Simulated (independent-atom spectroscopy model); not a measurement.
Model calculation of the angle-resolved photoelectron peak ratio of a uniform film on a substrate, with effective attenuation lengths from TPP-2M inelastic mean free paths (nominal band gaps) corrected for elastic scattering by the single-scattering albedo, Dirac-Hartree-Slater cross sections, magic-angle geometry in the dipole approximation. Angles are from the surface normal. Film IrO₂ (10.88 g/cm³) on InP (4.81 g/cm³), photon energy 1486.7 eV, peaks Ir 4d5/2 (film) and In 3d5/2 (substrate).

Attenuation lengths: 1.37 nm for the film peak in the film, 1.23 nm for the substrate peak in the film and 1.98 nm in the substrate.

Q: The model is R = R∞·[1 − exp(−d/(L_f cos θ))]/exp(−d/(L_s cos θ)), with L_f and L_s the lengths of the film and substrate peaks in the film, and R∞ = 0.8424 the ratio of the two bulk signals. How thick is the film?

```
emission angle (°)  film/substrate ratio
                 0                 0.520
                10                 0.530
                20                 0.564
                30                 0.629
                40                 0.744
                45                 0.833
                50                 0.958
                55                  1.14
```

A: d = 0.63 nm. At normal emission 1 − exp(−d/L_f) = 0.370 and exp(−d/L_s) = 0.599, which gives R ≈ 0.520.
